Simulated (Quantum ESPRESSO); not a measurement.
**Band energies of PbS at +0.5 % isotropic strain**

```
CELL_PARAMETERS angstrom
      2.09568     1.20994     3.42428
     -2.09568     1.20994     3.42428
      0.00000    -2.41989     3.42428
ATOMIC_POSITIONS crystal
  S  0.52486 0.52486 0.52486
  Pb 0.01953 0.01953 0.01953
```

norm-conserving PBE (stringent potentials; Quantum ESPRESSO, 88 Ry, scalar-relativistic); path ΓLB1,BZΓX,QFP1Z,LP; energies in eV from the valence-band maximum.

```csv
k (1/Å),point,band 10,band 11,band 12,band 13,band 14,band 15,band 16,band 17
0.00,Γ,-13.61,-6.03,-2.17,-2.17,-2.17,5.19,5.22,5.22
0.34,,-13.31,-6.94,-2.08,-2.08,-1.51,3.14,3.82,3.82
0.69,,-12.62,-8.42,-1.87,-1.86,-0.52,1.11,2.31,2.32
0.92,L,-12.36,-8.85,-1.79,-1.79,0.00,0.38,1.97,1.98
1.13,,-12.28,-8.73,-2.60,-2.15,-0.72,1.05,2.45,3.07
1.45,,-11.98,-8.18,-4.10,-3.87,-1.03,1.96,4.29,4.54
1.67,B1,-11.89,-7.95,-4.43,-4.43,-1.03,2.20,4.67,4.67
1.67,B,-11.89,-7.95,-4.43,-4.43,-1.03,2.20,4.67,4.67
2.10,,-12.19,-8.57,-3.18,-2.70,-0.94,1.41,3.07,3.76
2.42,Z,-12.37,-8.84,-1.78,-1.78,-0.04,0.41,1.97,1.97
2.76,,-12.86,-7.97,-1.94,-1.94,-0.84,1.69,2.71,2.71
3.22,,-13.57,-6.15,-2.16,-2.16,-2.08,4.79,4.97,4.97
3.33,Γ,-13.61,-6.03,-2.17,-2.17,-2.17,5.19,5.22,5.22
3.54,,-13.50,-6.39,-2.30,-2.07,-1.82,4.06,4.41,4.85
3.95,,-12.74,-7.87,-3.27,-1.73,-0.52,1.32,2.42,4.14
4.25,,-12.11,-8.31,-4.25,-2.36,-1.57,2.23,3.02,4.57
4.46,X,-11.94,-7.99,-4.78,-2.94,-2.48,3.33,4.14,5.06
4.46,Q,-11.94,-7.99,-4.78,-2.94,-2.48,3.33,4.14,5.06
4.83,F,-11.93,-7.21,-5.19,-3.44,-3.44,3.84,5.59,5.70
4.96,,-11.92,-7.33,-5.15,-3.39,-3.30,3.88,5.46,5.52
5.21,P1,-11.94,-7.98,-4.78,-2.94,-2.48,3.33,4.14,5.06
5.30,,-11.98,-8.14,-4.57,-2.79,-2.23,3.01,3.80,4.87
5.58,,-12.23,-8.63,-3.07,-2.18,-1.15,1.52,2.61,3.55
5.86,Z,-12.37,-8.84,-1.78,-1.78,-0.04,0.41,1.97,1.97
5.86,L,-12.36,-8.85,-1.79,-1.79,0.00,0.38,1.97,1.98
6.14,,-12.23,-8.64,-3.06,-2.18,-1.15,1.52,2.61,3.55
6.51,P,-11.94,-7.98,-4.78,-2.94,-2.48,3.33,4.14,5.06
```

The PBE gap is direct, 0.38 eV at L.

Spin-orbit coupling is left out; with 6p states at a band edge it can lower the gap by many tenths of an eV, most of a small gap.

Geometry strained from the cell relaxed with PBEsol, atoms relaxed again.

This is not the ordinary phase of the substance; no match was found in the copy of COD used, and its stability was not checked.
